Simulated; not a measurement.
The relaxed structure here is a generated cell of Ta: the first start was made by placing the elements on the sites of a structure type, and the end was not matched to a known phase here, so it may be hypothetical. Known forms of Ta include space group No. 229.

One stationary structure of Ta. Space group I4₁/amd (No. 141), AFLOW prototype A_tI4_141_a (A5, as in Sn). These are PBE (plane waves to 420 eV, PAW, scalar-relativistic) values and carry that method's errors.

```cif
data_Ta4
_chemical_formula_sum 'Ta4'
_space_group_name_H-M_alt 'I41/amd :1'
_space_group_IT_number 141
_space_group_name_Hall 'I 4bw 2bw -1bw'
_cell_length_a 5.28891
_cell_length_b 5.28891
_cell_length_c 2.81315
_cell_angle_alpha 90.000
_cell_angle_beta 90.000
_cell_angle_gamma 90.000
loop_
_atom_site_label
_atom_site_type_symbol
_atom_site_symmetry_multiplicity
_atom_site_Wyckoff_symbol
_atom_site_fract_x
_atom_site_fract_y
_atom_site_fract_z
_atom_site_occupancy
Ta1 Ta 4 a 0.00000 0.00000 0.00000 1
```
(The calculation used a cell of 2 atoms; values per cell refer to that cell.)

- Volume per atom: 19.67 Å³
- Density: 15.27 g/cm³
- Band gap: no gap (metallic)
- Density of states at the Fermi level: about 1.1 states/eV/atom (0.05 eV Fermi–Dirac broadening, 19×19×19 k-mesh)
- Shortest distances: Ta–Ta 2.74 Å
- k-mesh: 19×19×19

Band energies at high-symmetry points (eV from the Fermi level; labels of this space group; no spin-orbit coupling), from −5 eV up to 1.2 eV:

```
point                                energies
-----  --------------------------------------
Γ                     -4.16 -2.33 -2.21 -1.07
X         -4.54 -4.54 -1.62 -1.62 -0.04 -0.04
M         -4.24 -4.24 -1.04 -1.04 -0.12 -0.12
Z          -2.71 -2.71 -1.95 -1.54 -0.26 0.53
Z0         -2.71 -2.71 -1.95 -1.54 -0.26 0.53
P           -3.01 -3.01 -2.91 -2.91 0.92 0.92
N      -3.82 -3.39 -2.02 -1.29 0.40 0.86 0.94
```

No spin polarisation in the result.

The run could not lower the symmetry of its start; a shaken copy of this end point relaxes with PBE to Pnma (No. 62), 0.66 eV/atom lower.
